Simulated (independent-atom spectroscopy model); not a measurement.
Line intensities are computed for a thin foil, without absorption or detector efficiency. Only a fixed set of main lines is modelled (Kα, Kβ; from Sc Lℓ, Lη, Lα, Lβ1-4,6,15, Lγ1-3; from Gd Mα and Mβ, which are rough), and Siegbahn partners within 80 eV are merged at their weighted mean. Lines under 0.5 % are left out. Conditions: 80 keV beam, spectrum up to 20 keV.

Q: Every element of the compound shows at least one peak. Which elements are present, and in what ratio?

```
energy (keV)  relative intensity
       0.677               100.0
       0.811                 1.8
       0.930                28.2
       0.949                 7.2
       1.022                 1.4
       3.795                 1.8
       4.142                0.57
       4.285                46.3
       4.620                20.5
       4.690                 8.1
       4.935                 7.0
       5.281                 3.2
       5.549                 1.8
       8.041                22.0
       8.905                 2.9
```

In this model the signal per atom, relative to the largest, is 0.591 for the peak at 0.677, 1.00 for the peak at 0.930, 0.821 for the peak at 4.285.

A: Cs₂CuF₆. Assignments: 0.677 F Kα1,2, 0.811 Cu Lℓ, 0.930 Cu Lα1,2, 0.949 Cu Lβ1, 1.022 Cu Lβ3,4, 3.795 Cs Lℓ, 4.142 Cs Lη, 4.285 Cs Lα1,2, 4.620 Cs Lβ1, 4.690 Cs Lβ3,4, 4.935 Cs Lβ2,15, 5.281 Cs Lγ1, 5.549 Cs Lγ2,3, 8.041 Cu Kα1,2, 8.905 Cu Kβ1,3. Intensity over signal per atom gives F 100.0/0.591 ≈ 170, Cu 28.2/1.00 ≈ 28, Cs 46.3/0.821 ≈ 56, in the ratio 6 : 1 : 2.
